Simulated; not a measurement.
CdS (rock salt, Fm-3m), a = b = c = 5.495 Å, α = β = γ = 90.00°; the cell used has 2 atoms.

Relaxed with PBE. 

Task: HSE06 on this cell (PAW) gives a gap of 1.22 eV. What does PBE give?

Result: 0.26 eV.

Cost on shared cores: the PBE run (SCF on a 9×9×9 mesh, then bands and DOS) roughly 13 core-seconds, the HSE06 run (SCF on 7×7×7, then a few points) about 2.5 core-minutes (a rough figure); the tasks are unlike.

This is a known high-pressure phase of the composition, computed here at zero pressure and temperature. The PBE relaxation kept the symmetry of its start. At this level the phase is dynamically unstable (imaginary phonons). Spin–orbit coupling is left out wherever it is not named.

Potentials: the later of the program's two PAW sets.

The program is a plane-wave DFT code.
